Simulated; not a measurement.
CsHgCl$_{3}$ (cubic perovskite)

```
CELL_PARAMETERS angstrom
      5.39739     0.00000     0.00000
      0.00000     5.39739     0.00000
      0.00000     0.00000     5.39739
ATOMIC_POSITIONS crystal
  Cs 0.00000 0.00000 0.00000
  Hg 0.50000 0.50000 0.50000
  Cl 0.00000 0.50000 0.50000
  Cl 0.50000 0.00000 0.50000
  Cl 0.50000 0.50000 0.00000
```

The slice is a {110} plane (indices of the conventional cell) through the point (0.500, 0.000, 0.500) (fractional), spanned by u = [100] and v = [011] in vectors of this cell: u (5.40 Å) and v (7.63 Å, at 90° to u). It covers one period; positions are fractions (u, v).

The numbers are results of PBE (plane waves to 420 eV, PAW, scalar-relativistic), not measurements. k mesh 9×9×9. Inside the PAW spheres the values are not all-electron values, and peaks at nuclei hang on which shells count as valence. CsHgCl3 was relaxed with its symmetry unable to fall. Spin-orbit coupling is left out, though Hg is heavy.

Problem. Predict the map of the electron localisation function (ELF) on the slice.

Solution. 
```tsv
v \ u	0.00	0.12	0.24	0.35	0.47	0.59	0.71	0.82	0.94
0.88	0.82	0.76	0.27	0.01	0.01	0.01	0.04	0.60	0.81
0.75	0.04	0.03	0.01	0.01	0.02	0.02	0.01	0.02	0.04
0.62	0.82	0.76	0.27	0.01	0.01	0.01	0.04	0.60	0.81
0.50	x	0.88	0.76	0.08	0.00	0.01	0.44	0.88	x
0.38	0.82	0.76	0.27	0.01	0.01	0.01	0.04	0.60	0.81
0.25	0.04	0.03	0.01	0.01	0.02	0.02	0.01	0.02	0.04
0.12	0.82	0.76	0.27	0.01	0.01	0.01	0.04	0.60	0.81
0.00	x	0.88	0.76	0.08	0.00	0.01	0.44	0.88	x
```

Values: electron localisation function (ELF). Points within 0.5 Å of a nucleus are blanked (x), as the pseudised field means little there.
